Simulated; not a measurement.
# CmF2 in the CdI2-type structure

Method: PBEsol, scalar-relativistic; collinear spin; PAW, 420 eV, Γ-centred 10×10×8 mesh, 0.05 eV Gaussian smearing. The datasets are the program's generated set soft_2.

```yaml
crystal:
  lattice:
    - [4.05476, 0.00000, 0.00000]
    - [-2.02738, 3.51153, 0.00000]
    - [0.00000, 0.00000, 3.59874]
  atoms:
    - { symbol: Cm, position: [0.00000, 0.00000, 0.00000] }
    - { symbol: F, position: [0.33333, 0.66667, 0.15452] }
    - { symbol: F, position: [0.66667, 0.33333, 0.84548] }
```

This is a trial structure made by placing the elements on a prototype's sites, so it needn't be the stable form.

Magnetic state: ferromagnetic, site spin moments Cm 6.28 μB.

The run above is the reference. The same cell was run again with other input settings; several of them aren't fit for production, so the rows show the settings' effect and aren't properties of the material.

| keys changed | outcome | ΔE (meV/atom) | P (GPa) | gap on the mesh (eV) | cell moment (μB) | largest force component (eV/Å) | SCF iterations | rough core-seconds | new warnings |
| --- | --- | --- | --- | --- | --- | --- | --- | --- | --- |
| none (reference) | converged | 0.0 | 0.0 | metal | 6.83 | 0.002 | – | – | – |
| scf.n_extra_bands: 16 | converged | 0.0 | 0.0 | metal | 6.83 | 0.002 | 12 | 26 | – |

ΔE is the energy with the smearing extrapolated to zero. It is left out where the change alters the Hamiltonian or the spin treatment. The varied runs start from atomic densities (corrected by the program's trained start where that serves), with the default search for lower states unless a row changes it, while the reference went on from a saved state, so a magnet may end in another state whatever the setting.

Q: What happens with these changes: scf.eigensolver.kind: "davidson"; scf.occupations.width: 0.05 → null; scf.occupations.method: "gaussian" → "tetrahedron_uncorrected"?

A: outcome converged, ΔE (meV/atom) 12.3, P (GPa) 0.1, gap on the mesh (eV) metal, cell moment (μB) 6.87, largest force component (eV/Å) 0.010, SCF iterations 18, rough core-seconds 30, new warnings band table not solved further.

Q: What happens with these changes: crystal.symmetry: {"detect": false}; scf.n_extra_bands: 8; basis.ecutwfc: 420 → "22.0 Ry"?

A: outcome converged, ΔE (meV/atom) 542.6, P (GPa) -0.8, gap on the mesh (eV) metal, cell moment (μB) 6.81, largest force component (eV/Å) 0.023, SCF iterations 13, rough core-seconds 120, new warnings cutoff below recommended.

Of the reference: Semilocal functionals without a Hubbard U often give a metal, as here, for f-electron compounds that are insulators. No spin–orbit coupling, a notable omission for heavy elements. Site moments are of spin, integrated over atomic spheres. Only parallel moments were tried, so the real magnetic order may be another.

Hardware for the timed runs behind this: 4 threads of Arm Neoverse V1. The hosts were shared with other jobs. The program was a development build.
